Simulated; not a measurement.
Data:

ZnSnO$_{3}$:
```cif
data_O6Sn2Zn2
_chemical_formula_sum 'Zn2 Sn2 O6'
_space_group_name_H-M_alt 'P 1'
_space_group_IT_number 1
_cell_length_a 5.57656
_cell_length_b 5.57656
_cell_length_c 5.57656
_cell_angle_alpha 56.489
_cell_angle_beta 56.489
_cell_angle_gamma 56.489
loop_
_space_group_symop_operation_xyz
  'x, y, z'
loop_
_atom_site_label
_atom_site_type_symbol
_atom_site_fract_x
_atom_site_fract_y
_atom_site_fract_z
_atom_site_occupancy
Zn1 Zn 0.29497 0.29497 0.29497 1
Zn2 Zn 0.79497 0.79497 0.79497 1
Sn1 Sn 0.01257 0.01257 0.01257 1
Sn2 Sn 0.51257 0.51257 0.51257 1
O1 O 0.72146 0.11606 0.40523 1
O2 O 0.40523 0.72146 0.11606 1
O3 O 0.11606 0.40523 0.72146 1
O4 O 0.90523 0.61606 0.22146 1
O5 O 0.22146 0.90523 0.61606 1
O6 O 0.61606 0.22146 0.90523 1
```

This is the PBEsol-relaxed structure.

Q: All from PBEsol in a plane-wave PAW code, unless another level is named. Give the electronic dielectric constant ε∞ (DFPT).

A: 5.01 (xx = yy), 4.85 (zz).

Q: What about the Born charges (a third of the trace)?

A: Zn +2.33, Sn +4.23, O -2.19 e.

Space group R3c. Symmetry was held in the PBEsol relaxation. Scalar-relativistic: spin–orbit coupling is off unless named, which matters more the heavier the elements.

Potentials: the later of the program's two PAW sets.
